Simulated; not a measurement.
Crystals of one structure type (CsCl type) and one family of elements, relaxed and computed with plane-wave PAW PBE.

| crystal | V (Å³/atom) | B₀ by P(V) fit (GPa) |
|---|---|---|
| AlN | 8.93 | 190 |
| GaN | 10.31 | 148 |
| BAs | 12.70 | ? |
| GaP | 16.65 | 70.6 |
| AlAs | 17.77 | 73.5 |
| BiB | 18.86 | 71.6 |
| InP | 20.50 | 63.9 |

Question: Fit a straight line to ln B₀ against ln V and predict the withheld value.

Answer: Least squares on the 6 shown rows: ln B₀ = -1.32 × ln V + (8.095), with a scatter of 6 %. For BAs this gives 114. The run itself gave 103, further off than the typical scatter, but GaP, one of the fitted rows, lies further still below the line. The miss is therefore no sign that BAs is a special case.

Constructed cells (a structure type filled with these elements, in neither database checked): AlN, CsCl type; GaN, CsCl type; BAs, CsCl type; GaP, CsCl type; AlAs, CsCl type; BiB, CsCl type; InP, CsCl type. Not the usual ambient phase: AlN, CsCl type; GaN, CsCl type; BAs, CsCl type; GaP, CsCl type; AlAs, CsCl type; InP, CsCl type. All cells were relaxed under the symmetry of their starts (and spin orders); stability against distortions was not tested throughout. Spin–orbit coupling is left out wherever it is not named.

Potentials: the later of the program's two PAW sets.
